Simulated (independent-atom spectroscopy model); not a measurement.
K₃SO₄F: calculated X-ray and electron spectroscopy data

Density 2.554 g/cm³ (from a DFT-relaxed cell); formula mass 232 g/mol; mass fractions K 50.5 %, S 13.8 %, O 27.5 %, F 8.2 %.

**X-ray fluorescence.** Calculated with the Sherman equation for a thick sample under monochromatic light: primary fluorescence only, ideal detector. Only a fixed set of main lines is modelled (Kα, Kβ; from Sc Lℓ, Lη, Lα, Lβ1-4,6,15, Lγ1-3; from Gd Mα and Mβ, which are rough), and Siegbahn partners within 80 eV are merged at their weighted mean. Lines under 1 keV or 0.3 % are left out.

Conditions: 17.479 keV photons, incidence 60°, take-off 40° from the surface.

```csv
energy (keV),assignment,relative intensity,depth (μm)
2.307,"S Kα1,2",6.6,5.6
2.464,"S Kβ1,3",0.49,6.7
3.313,"K Kα1,2",100.0,8.4
3.590,"K Kβ1,3",14.3,10
```

The depth is the 1/e sampling depth of each line in this geometry.

**Electron-excited X-ray lines.** Calculated thin-foil intensities (RBEB ionisation, xraylib yields and rates) for an ideal detector. Only a fixed set of main lines is modelled (Kα, Kβ; from Sc Lℓ, Lη, Lα, Lβ1-4,6,15, Lγ1-3; from Gd Mα and Mβ, which are rough), and Siegbahn partners within 80 eV are merged at their weighted mean. Lines under 0.5 % are left out.

Conditions: 60 keV beam, spectrum up to 20 keV.

```
energy (keV)  assignment  relative intensity
       0.525     O Kα1,2                79.9
       0.677     F Kα1,2                22.4
       2.307     S Kα1,2                32.7
       2.464     S Kβ1,3                 2.0
       3.313     K Kα1,2               100.0
       3.590     K Kβ1,3                11.6
```

**Photoelectron survey.** Simulated survey. Each area is atoms × Dirac-Hartree-Slater cross section × dipole angular factor (unpolarised light) × TPP-2M mean free path, with flat transmission and tabulated elemental binding energies, so there are no chemical shifts. The TPP-2M gap parameter is set to 0, which shortens the paths if the solid is an insulator. Listed are full shells bound by more than 14 eV, with kinetic energy above 150 eV and area above 1 % of the strongest (a doublet is listed only if both partners pass the cuts on binding and kinetic energy, and then whole if its stronger partner passes 1 %); Auger lines and the 2s levels of N, O and F are left out, and shallow levels are bands in real solids.

Conditions: photon energy 1486.7 eV, 54.7° between source and analyser.

Peaks as binding energy (eV) (assignment, relative intensity): 18.3 (K 3p, 13.0), 34.8 (K 3s, 10.2), 162.5 (S 2p3/2, 12.2), 163.6 (S 2p1/2, 6.2), 230.9 (S 2s, 15.3), 294.6 (K 2p3/2, 79.8), 297.3 (K 2p1/2, 40.9), 378.6 (K 2s, 67.0), 532.0 (O 1s, 100.0), 685.4 (F 1s, 33.2).

**Photon attenuation.** Calculated by the mixture rule from the Elam, Ravel and Sieber tables (narrow beam).

```csv
hν (keV),μ/ρ (cm²/g),half-value layer (mm),photo (%),coherent (%),incoherent (%)
2.45,372.0,0.00730,99.4,0.5,0.0
2.81,448.5,0.00605,99.6,0.4,0.0
10,49.15,0.0552,98.5,1.3,0.2
15,15.48,0.175,96.7,2.4,0.8
17.48,9.976,0.272,95.6,3.1,1.3
30,2.155,1.26,86.9,6.3,6.9
59.54,0.4168,6.51,53.6,10.4,36.0
122.1,0.1700,16.0,13.6,6.9,79.5
168,0.1397,19.4,6.1,4.6,89.4
661.7,0.07619,35.6,0.2,0.6,99.2
```
